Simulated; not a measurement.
Two-dimensional Sc2CTe2, first-principles data

Sc₂CTe₂:
```
CELL_PARAMETERS angstrom
      3.42042     0.00000     0.00000
     -1.71021     2.96217     0.00000
      0.00000     0.00000    40.00000
ATOMIC_POSITIONS crystal
  Te 0.33333 0.66667 0.41170
  Sc 0.66667 0.33333 0.46970
  C  0.00000 0.00000 0.50000
  Sc 0.33333 0.66667 0.53030
  Te 0.66667 0.33333 0.58830
```
The layer is periodic in x and y and isolated along z.

Method: the unnamed program at the PBE level (PAW). Lattice and atoms are relaxed at this level; other levels are named.

Structure:

| Item | Result |
|---|---|
| In-plane lattice | a = 3.420 Å |
| Distance between the outermost nuclei | 7.06 Å |

Electronic structure:

| Item | Result |
|---|---|
| Electronic character | metallic |
| Work function | 4.72 eV |
| Gap with spin–orbit coupling | none |

Phonons:

| Item | Result |
|---|---|
| Highest zone-centre frequency | 15.63 THz |
| Dynamical stability at Γ | no clearly imaginary mode |

Space group P-3m1 (M2XT2 MXene (fcc sites)-type). The layer was typed in or built on a layer type; whether it exists free-standing was not checked. The cell was relaxed with PBE under the symmetry of its start. The run is not spin-polarised. As this level gives no gap, phonon frequencies hold no LO–TO term and depend on the k-mesh and smearing (Fermi–Dirac, 0.1 eV here). Spin–orbit coupling is left out wherever it is not named.

Potentials: the later of the program's two PAW sets.
